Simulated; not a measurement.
## AlSn: rattling a relaxed structure

The structure comes from a proposed guess, relaxed at this level; another structure or a mixture of phases may lie lower.

Level of theory: DFT PBE, scalar-relativistic, plane waves, PAW. Settings: cutoff 420 eV, Γ-centred mesh 10×10×2 on the computed 8-atom cell, Gaussian smearing of 0.10 eV; no spin polarisation.

The cell below (8 atoms, space group P4/nmm (No. 129)) is relaxed within its symmetry.

```
Al Sn
1.0
     3.09457    0.00000    0.00000
     0.00000    3.09457    0.00000
     0.00000    0.00000   18.82379
Al Sn
4 4
Direct
  0.00000 0.50000 0.95134
  0.50000 0.00000 0.85414
  0.50000 0.00000 0.04866
  0.00000 0.50000 0.14586
  0.50000 0.00000 0.26984
  0.00000 0.50000 0.73016
  0.00000 0.50000 0.42626
  0.50000 0.00000 0.57374
```

For the test it was strained at random (σ = 1.5 % a component), the atoms were moved at random (σ = 0.10 Å), and all was relaxed again on a coarse 8×8×2 mesh (in the run’s order of axes) with 0.20 eV smearing, with no symmetry imposed.

**Question.** What happens?

**Answer.** It doesn't return. The energy falls by 23 meV/atom on that mesh, the volume changes by 0.9 %, and the end has space group C2/m (No. 12) at a loose tolerance. Relaxed again on a 10×10×2 mesh with 0.10 eV smearing, the new structure lies 26 meV/atom below the first (mesh in the axes of the run's cell; the cell below is made exact in the group named). Space group Pm (No. 6), monoclinic, a = 3.075 Å, b = 3.058 Å, c = 19.668 Å, β = 90.5°. Al on its first site has 8 Al at 2.82–2.83 Å, 4 Al at 3.06–3.08 Å and 1 Al at 3.61 Å; around Al on its second site lie 4 Al at 2.82–2.83 Å, 2 Sn at 2.97 Å, 4 Al at 3.06–3.08 Å and 1 Al at 3.61 Å; around Al on its third site lie 8 Al at 2.82–2.83 Å, 4 Al at 3.06–3.08 Å and 1 Al at 3.61 Å; around Sn on its first site lie 2 Al at 2.94–3.01 Å and 5 Sn at 3.06–3.18 Å; 4 more sites not described.

Space group Pm (No. 6). a = 3.075 Å, b = 3.058 Å, c = 19.668 Å, α = 90.00°, β = 90.52°, γ = 90.00°
```json
{"atom": "Al", "site": "1b", "symmetry": "m", "x": "0.9028", "y": "0.5000", "z": "0.0458"}
{"atom": "Al", "site": "1a", "symmetry": "m", "x": "0.4099", "y": "0.0000", "z": "0.1376"}
{"atom": "Al", "site": "1a", "symmetry": "m", "x": "0.3998", "y": "0.0000", "z": "0.9540"}
{"atom": "Al", "site": "1b", "symmetry": "m", "x": "0.8931", "y": "0.5000", "z": "0.8622"}
{"atom": "Sn", "site": "1b", "symmetry": "m", "x": "0.3632", "y": "0.5000", "z": "0.7328"}
{"atom": "Sn", "site": "1b", "symmetry": "m", "x": "0.3638", "y": "0.5000", "z": "0.2670"}
{"atom": "Sn", "site": "1b", "symmetry": "m", "x": "0.1476", "y": "0.5000", "z": "0.5742"}
{"atom": "Sn", "site": "1b", "symmetry": "m", "x": "0.5198", "y": "0.5000", "z": "0.4265"}
```

Wall times with 8 atoms in the input, where recorded: PBE single point, 9.8 s; PBE cell relaxation (3 runs), 1.9 to 11 min each. They ran on one thread of Intel Xeon 6975P-C (Granite Rapids). Launch command: `dft run input.yaml --threads 1 --pin off --max-ram 2560MiB --backend cpu --events-out ev --progress --plain --runs-dir out`. The times give a sense of scale, and aren't a controlled comparison. The hosts were shared, so the times are rough. The program was a development build.
